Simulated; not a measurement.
A starting guess for ZnO:

```xyz
12
Lattice="5.6100 0.0000 0.0000 0.0000 5.6100 0.0000 0.0000 0.0000 5.6100" Properties=species:S:1:pos:R:3 pbc="T T T"
Zn     1.4025     0.0000     2.8050
Zn     4.2075     0.0000     2.8050
Zn     2.8050     1.4025     0.0000
Zn     2.8050     4.2075     0.0000
Zn     0.0000     2.8050     1.4025
Zn     0.0000     2.8050     4.2075
O      4.2075     2.8050     0.0000
O      1.4025     2.8050     0.0000
O      0.0000     4.2075     2.8050
O      0.0000     1.4025     2.8050
O      2.8050     0.0000     4.2075
O      2.8050     0.0000     1.4025
```

Task: What pressure does PBE (plane waves, PAW) find here?

Result: 2.7 GPa.

Task: Cell and atoms are relaxed under the start's symmetry. What changes?

Result: The volume grows by 2.5 % and the energy changes by -3 meV/atom; space group Pm-3n. Structure at the end of this first relaxation, on a coarse k-mesh:
```xyz
12
Lattice="5.6565 0.0000 0.0000 0.0000 5.6565 0.0000 0.0000 0.0000 5.6565" Properties=species:S:1:pos:R:3 pbc="T T T"
Zn     1.4141     0.0000     2.8283
Zn     4.2424     0.0000     2.8283
Zn     2.8283     1.4141     0.0000
Zn     2.8283     4.2424     0.0000
Zn     0.0000     2.8283     1.4141
Zn     0.0000     2.8283     4.2424
O      4.2424     2.8283     0.0000
O      1.4141     2.8283     0.0000
O      0.0000     4.2424     2.8283
O      0.0000     1.4141     2.8283
O      2.8283     0.0000     4.2424
O      2.8283     0.0000     1.4141
```

The start of the workflow was typed in or built on a structure type; neither database checked (COD, Materials Project) lists it. It is not the phase usual at ambient conditions (space group No. 186). The PBE relaxation kept the symmetry of its start; whether a distortion lowers the energy is not shown.

Potentials: the later of the program's two PAW sets.
